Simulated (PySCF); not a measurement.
# BeFI (SMILES [F][Be][I]): values from several kinds of calculation

| quantity | value | level | conditions |
|---|---|---|---|
| dipole moment | 0.60 D | CAM-B3LYP/def2-TZVPD, PySCF | [1] |
| dipole moment | 0.56 D | HF/def2-TZVPD, PySCF | [1] |
| highest occupied level | -9.47 eV | CAM-B3LYP/def2-TZVPD, PySCF | [1] |
| highest occupied level | -10.73 eV | HF/def2-TZVPD, PySCF | [1] |
| mean static polarisability | 47.9 bohr³ | CAM-B3LYP/def2-TZVPD, PySCF | [1] |
| mean static polarisability | 45.0 bohr³ | HF/def2-TZVPD, PySCF | [1] |
| orbital gap | 9.29 eV | CAM-B3LYP/def2-TZVPD, PySCF | [1] |
| orbital gap | 11.64 eV | HF/def2-TZVPD, PySCF | [1] |

[1] gas phase, geometry PBE-D3(BJ)/def2-TZVP.

Each value carries the errors of the level beside it; levels differ from row to row.
